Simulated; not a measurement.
A starting guess for Ge$_{2}$Mo:

```xyz
3
Lattice="0.0000 3.1316 3.1316 3.1316 0.0000 3.1316 3.1316 3.1316 0.0000" Properties=species:S:1:pos:R:3 pbc="T T T"
Mo     0.0000     0.0000     0.0000
Ge     1.5658     1.5658     1.5658
Ge     4.6975     4.6975     4.6975
```

Q: What pressure does the unnamed program at the PBE level (PAW) find here?

A: -7.6 GPa.

Q: Cell and atoms are relaxed under the start's symmetry. What changes?

A: The volume shrinks by 7.5 % and the energy changes by -39 meV/atom; space group Fm-3m. Structure at the end of this first relaxation, on a coarse k-mesh:
```xyz
3
Lattice="0.0000 3.0509 3.0509 3.0509 0.0000 3.0509 3.0509 3.0509 0.0000" Properties=species:S:1:pos:R:3 pbc="T T T"
Mo     0.0000     0.0000     0.0000
Ge     1.5255     1.5255     1.5255
Ge     4.5764     4.5764     4.5764
```

A made-up cell: these elements were put on the sites of a structure type; neither database checked (COD, Materials Project) lists it. COD files the formula under space group No. 62, so this cell is another polymorph or a model. Whether it is the stable phase at ambient conditions was not checked. The PBE relaxation kept the symmetry of its start; whether a distortion lowers the energy is not shown. The run is not spin-polarised.

Potentials: the later of the program's two PAW sets.
